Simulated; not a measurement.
# How far is this GaSb₂ from the hull?

These are results of DFT PBE, scalar-relativistic, plane waves, PAW, not measurements. Settings: cutoff 420 eV, Γ-centred meshes spaced at most about 0.3 Å⁻¹, and about 0.25 Å⁻¹ or finer for metals (2π included), Gaussian smearing. No spin polarisation.

Formation energies are uncorrected and refer to the elements' standard structures at the same level.

All energies are static (0 K, no zero-point motion). Spin–orbit coupling, which can matter for Sb, is left out.

The competitors are the elements and 3 reference phases of this chemical system (from databases or known types: Ga3Sb, GaSb, GaSb3), relaxed at the same level; other known phases may be missing.

The candidate was reached from: a relaxed cell, shaken at random and relaxed again.

```cif
data_structure
_symmetry_space_group_name_H-M 'P 1'
_symmetry_Int_Tables_number 1
_cell_length_a 9.2236
_cell_length_b 9.2236
_cell_length_c 6.0047
_cell_angle_alpha 91.078
_cell_angle_beta 91.078
_cell_angle_gamma 19.442
_cell_volume 170.01
loop_
_atom_site_label
_atom_site_type_symbol
_atom_site_fract_x
_atom_site_fract_y
_atom_site_fract_z
_atom_site_occupancy
Ga1 Ga 0.74906 0.74906 0.79363 1
Ga2 Ga 0.25094 0.25094 0.20637 1
Sb1 Sb 0.91809 0.91809 0.98420 1
Sb2 Sb 0.86859 0.86859 0.46881 1
Sb3 Sb 0.08192 0.08192 0.01580 1
Sb4 Sb 0.13141 0.13141 0.53119 1
```

Question: Into what would it decompose?

Answer: Its formation energy is 0.100 eV/atom. The lowest competing mixture at this composition is this:

| phase | space group | source | share of atoms | ΔE_f (eV/atom) |
| --- | --- | --- | --- | --- |
| Sb | - | element | 0.3333 | -0.0015 |
| GaSb | F-43m (No. 216) | COD | 0.6667 | -0.166 |

The lowest database cell of Sb (-0.0015) lies slightly below the reference, hence the non-zero entry.

The mixture lies at -0.111 eV/atom, and the candidate lies 0.21 eV/atom above it. The candidate matches no cell in the subsets of the Crystallography Open Database and the Materials Project at hand. A phase this far over the hull is unlikely to be made. It holds Sb–Sb chains (shortest 2.98 Å).
